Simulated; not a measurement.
A geometry of Si away from equilibrium: the start of the relaxation of a generated cell, Si placed in the lonsdaleite structure type. Level of theory: PBEsol (plane waves to 420 eV, PAW, scalar-relativistic). Γ-centred k-mesh 7×7×4 on the run's cell (coarser than for final values), Fermi–Dirac smearing 0.05 eV.

```xyz
4
Lattice="3.6334 0.0000 0.0000 -1.8167 3.1466 0.0000 0.0000 0.0000 6.0600" Properties=species:S:1:pos:R:3 pbc="T T T"
Si     0.0000     2.0977     0.3633
Si     1.8167     1.0489     3.3933
Si     1.8167     1.0489     5.6967
Si     0.0000     2.0977     2.6667
```

**Question.** What forces act on the atoms (eV/Å)?

**Answer.** 
```
atom    Fx    Fy     Fz
----  ----  ----  -----
Si1   0.00  0.00   0.82
Si2   0.00  0.00   0.82
Si3   0.00  0.00  -0.82
Si4   0.00  0.00  -0.82
```

**Question.** What is the pressure?

**Answer.** +18.7 GPa, compression positive.

**Question.** How much energy per atom can still be gained by relaxing?

**Answer.** 0.15 eV/atom; the path ends in P6₃/mmc (No. 194) (AFLOW prototype A_hP4_194_f (as in C)).

No spin polarisation in the result.

The run could not lose the symmetry of its start: the end is stationary, and may be a saddle point rather than a minimum.

The end of the path is a generated cell of Si: the first start was made by placing Si on the sites of the lonsdaleite structure type, which the relaxation kept. Silicon in this structure is known as a metastable form (hexagonal diamond, Si-IV); the stable form at ambient pressure is cubic diamond, space group No. 227.
